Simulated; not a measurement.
V$_{4}$GaS$_{8}$ (space group F-43m)

```
CELL_PARAMETERS angstrom
      0.00000     4.75432     4.75432
      4.75432     0.00000     4.75432
      4.75432     4.75432     0.00000
ATOMIC_POSITIONS crystal
  Ga 0.50000 0.50000 0.50000
  V  0.68837 0.10388 0.10388
  V  0.10388 0.10388 0.10388
  V  0.10388 0.10388 0.68837
  S  0.36243 0.91272 0.36243
  S  0.91272 0.36243 0.36243
  S  0.36243 0.36243 0.36243
  S  0.36243 0.36243 0.91272
  V  0.10388 0.68837 0.10388
  S  0.39157 0.86948 0.86948
  S  0.86948 0.86948 0.86948
  S  0.86948 0.86948 0.39157
  S  0.86948 0.39157 0.86948
```

The slice is a {111} plane (indices of the conventional cell) through the point (0.870, 0.870, 0.392) (fractional), spanned by u = [100] and v = [-1 2 0] in vectors of this cell: u (6.72 Å) and v (11.65 Å, at 90° to u). It covers one period; positions are fractions (u, v).

All values below come from PBEsol (plane waves to 420 eV, PAW, scalar-relativistic). k mesh 7×7×7. Near the nuclei the fields are pseudised (PAW); where an atom keeps semicore shells as valence, they peak there. The relaxation of V4GaS8 began in R3m and ended in this group. V4GaS8 is run without spin polarisation. V4GaS8 was relaxed with its symmetry unable to fall.

**Question.** Sketch the valence electron density on this plane as a map.

**Answer.** 
```
|99998866556688999999886655668899|
|88887766555577888888775555667788|
|77776655555566778877665555556677|
|66666666666677889988776666666666|
|66667788888888999999888888887766|
|66778899999988888888889999998877|
|66779988889988777777889988889977|
|66779999999988666666889999999977|
|66778899998877555555778899998877|
|66667777777766555555667777777766|
|88777766666666667766666666667777|
|99998866666677888888776666668899|
|88998877667788999999887766778899|
|88998877667788990099887766778899|
|99998866556688999999886655668899|
|88887755556677888888776655557788|
|88776655555566777777665555556677|
|99887766666666666666666666667788|
|99998888888877666666778888888899|
|88888899999988776677889999998888|
|77778899888899776677998888998877|
|66668899999999776677999999998866|
|55557788999988776677889999887755|
|55556677777777666666777777776655|
|77666666666677778877776666666666|
|88887766666688999999886666667788|
|99998877667788998899887766778899|
|00998877667788998899887766778899|
```
Scale: ten equal steps from -3.00 (start of '0') to 0.26 (end of '9'), in the order '0123456789'. Values: log₁₀ of the valence density in e/Å³. The map has 16 points along u (two characters each, u = 0 at the left) and 28 along v (v = 0 in the bottom row). The scale is logarithmic, as a density can span decades between atoms and voids; values under 0.001 e/Å³ are set to 0.001.
